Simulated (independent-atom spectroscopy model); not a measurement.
**X-ray reflectivity of NiO / V / CuO / SiC**

Calculated: specular X-ray reflectivity by Parratt recursion with Névot-Croce roughness and Henke factors; no beam divergence or background; θ is the grazing angle of incidence, not 2θ. Photon energy 8047.8 eV; layers from the top.

```
layer  density (g/cm³)  thickness (nm)  roughness of its top (nm)
  NiO             6.12            13.7                       0.31
    V             5.74            2.84                       0.62
  CuO             5.99            1.89                       0.63
  SiC             3.21       substrate                       0.46
```

(θ (°), log₁₀ R): (0.100, 0.00), (0.150, -0.01), (0.200, -0.01), (0.250, -0.02), (0.300, -0.06), (0.350, -0.25), (0.400, -1.22), (0.450, -1.45), (0.500, -1.41), (0.550, -1.85), (0.600, -2.31), (0.650, -2.17), (0.700, -2.24), (0.750, -2.62), (0.800, -2.87), (0.850, -2.67), (0.900, -2.68), (0.950, -2.99), (1.000, -3.51), (1.050, -3.27), (1.100, -3.06), (1.150, -3.16), (1.200, -3.58), (1.250, -3.96), (1.300, -3.62), (1.350, -3.49), (1.400, -3.66), (1.450, -4.07), (1.500, -4.17), (1.550, -3.91), (1.600, -3.89), (1.650, -4.14), (1.700, -4.50), (1.750, -4.37), (1.800, -4.18), (1.850, -4.25), (1.900, -4.56), (1.950, -4.84), (2.000, -4.62), (2.050, -4.48), (2.100, -4.59), (2.150, -4.90), (2.200, -5.07), (2.250, -4.88), (2.300, -4.81), (2.350, -4.95), (2.400, -5.21), (2.450, -5.25), (2.500, -5.12), (2.550, -5.13), (2.600, -5.31), (2.650, -5.50), (2.700, -5.46), (2.750, -5.37), (2.800, -5.43), (2.850, -5.63), (2.900, -5.77), (2.950, -5.70), (3.000, -5.65), (3.050, -5.74)

The reflectivity stays below one half from 0.4° on. Away from its ends the grid shows 12 minima deeper than 0.02 in log₁₀ R, and log₁₀ R is -5.7 at 3.05°.
